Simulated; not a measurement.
CsLi2F3 (I4/mmm) from a database of computed structures, relaxed with r2SCAN, was run in a PAW code under altered settings. All numbers are computed, without spin polarisation but where a row says otherwise.

```yaml
crystal:
  lattice:
    - [-2.00395, 2.00395, 5.01392]
    - [2.00395, -2.00395, 5.01392]
    - [2.00395, 2.00395, -5.01392]
  atoms:
    - { symbol: Cs, position: [0.00000, 0.00000, 0.00000] }
    - { symbol: Li, position: [0.69143, 0.69143, 0.00000] }
    - { symbol: Li, position: [0.30857, 0.30857, 0.00000] }
    - { symbol: F, position: [0.75000, 0.25000, 0.50000] }
    - { symbol: F, position: [0.50000, 0.50000, 0.00000] }
    - { symbol: F, position: [0.25000, 0.75000, 0.50000] }
```

The base run's other keys:
```yaml
kpoints:
  mp_grid: { grid: [4, 4, 4] }
hamiltonian:
  xc: hse06
scf:
  occupations: { method: fixed }
  n_extra_bands: 5
```

It takes 13 iterations with 1589 plane waves at 420 eV and 13 k points, and leaves a mean stress of +0.80 GPa. The gap over this mesh is 9.350 eV. It ran on 4 threads of Arm Neoverse N1, on a shared host.

Outcomes, with energy and stress as changes against the base:
```
                                 setting    outcome  ΔF (meV/atom)  Δ mean stress (GPa)  gap on the mesh (eV)  iterations  wall time
PBE hybrid, exx coeff 0.2, omega 0.1 1/Å  converged              –                 +0.3                 9.246          14       27 s
        scf.mixing.preconditioner: resta  converged            0.0                  0.0                 9.350          14       27 s
```
A dash marks a value that wasn't obtained or can't be compared. Stress is positive in compression. The base took 27 s.

- PBE hybrid, exx coeff 0.2, omega 0.1 1/Å. That is 20 % exact exchange, screened with ω = 0.1 1/Å, against HSE06's 25 % screened at 0.208 1/Å. The mean stress moves by +0.3 GPa and the gap on the mesh by -0.105 eV (to 9.246). Totals of different functionals aren't comparable. The program warns that on this mesh the truncation of the exchange isn't bounded, so part of the change can be an error of the mesh.

Within 1 meV an atom, 0.1 GPa and 0.005 eV of the base stay: scf.mixing.preconditioner: resta.

Spin-orbit coupling is left out.

The stress of a hybrid is loosely converged in these runs.

The meshes of the hybrids are coarse, so their gaps aren't converged to the digits shown.
